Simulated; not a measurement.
Relaxed TlI (CsCl type):

```
TlI
1.0
    4.13681     0.00000     0.00000
    0.00000     4.13681     0.00000
    0.00000     0.00000     4.13681
Tl I
1 1
Direct
  0.00000   0.00000   0.00000
  0.50000   0.50000   0.50000
```

Scan: atom 2 (I, nearest neighbour Tl at 3.583 Å; its periodic images, 4.1 Å or more away, move with it) is displaced along Cartesian [111], direction (0.577, 0.577, 0.577) in Cartesian axes, by s. The other atoms stay.

The numbers are results of PBEsol (plane waves to 420 eV, PAW, scalar-relativistic), not measurements. k mesh 7×7×7 (Γ-centred), Fermi-Dirac smearing 0.05 eV. E stands for the smeared free energy. Spin-orbit coupling is left out, though I and Tl are heavy. TlI was relaxed with its symmetry unable to fall. The zero of ΔE is the undisplaced structure.

| s (Å) | ΔE (meV/cell) |
|---|---|
| -0.720 | 248.4 |
| -0.576 | 115.9 |
| -0.432 | 48.0 |
| -0.288 | withheld |
| -0.144 | 3.3 |
| 0.000 | 0.0 |
| 0.144 | 3.3 |
| 0.288 | withheld |
| 0.432 | 48.0 |
| 0.576 | 115.9 |
| 0.720 | 248.4 |

Q: Fit an even polynomial form (powers 2, 4, 6) to the given rows and predict ΔE at s = 0.288.

A: Least squares on the 9 given rows: ΔE = (149.8)·s² + (541.4)·s⁴ + (181.3)·s⁶, in meV/cell with s in Å; root-mean-square residual 0.02 meV/cell. At 0.288 the fit gives 16.3 meV/cell; the calculation gives 16.2 meV/cell, so the interpolation is off by 0.1 (+0.6 %). The quadratic term alone would give 12.4 meV/cell.

(A displaced cell: forces are minus the slopes of the energy, force constants its curvatures, and phonons follow from these.)
